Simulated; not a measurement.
Ta5Si and its competing phases

These are results of an electronic-structure code, DFT PBE, scalar-relativistic, plane waves, PAW, not measurements. Settings: cutoff 420 eV, Γ-centred meshes spaced at most about 0.3 Å⁻¹, and about 0.25 Å⁻¹ or finer for metals (2π included), Gaussian smearing. No spin polarisation.

Energies over the elements count from the elements' standard structures at the same level, with no fitted energy shifts.

All energies are static (0 K, no zero-point motion). Spin–orbit coupling, which can matter for Ta, is left out.

The competitors are the elements and 4 reference phases of this chemical system (from databases or known types: Ta2Si, Ta3Si, Ta5Si3, TaSi2), relaxed at the same level; other known phases may be missing.

The candidate was reached from: random cell.

```
Ta Si
1.0
     4.75290    0.00000    0.00000
    -2.37645    4.11613    0.00000
     0.00000    0.00000    5.43253
Ta Si
5 1
Cartesian
  0.0000 2.7441 1.3932
  0.0000 2.7441 4.0393
  2.3764 1.3720 4.0393
  2.3764 1.3720 1.3932
  0.0000 0.0000 2.7163
  0.0000 0.0000 0.0000
```

**Question.** Where does it stand against these competitors?

**Answer.** Not stable. Its formation energy is 0.143 eV/atom. The lowest competing mixture at this composition is this:

```csv
phase,space group,source,share of atoms,ΔE_f (eV/atom)
Ta,-,element,0.3333,-0.0011
Ta3Si,P4_2/n (No. 86),Materials Project,0.6667,-0.444
```

The lowest database cell of Ta (-0.0011) lies slightly below the reference, hence the non-zero entry.

The mixture lies at -0.296 eV/atom, and the candidate lies 0.44 eV/atom above it. The candidate matches no cell in the subsets of the Crystallography Open Database and the Materials Project at hand. A phase this far over the hull is unlikely to be made.
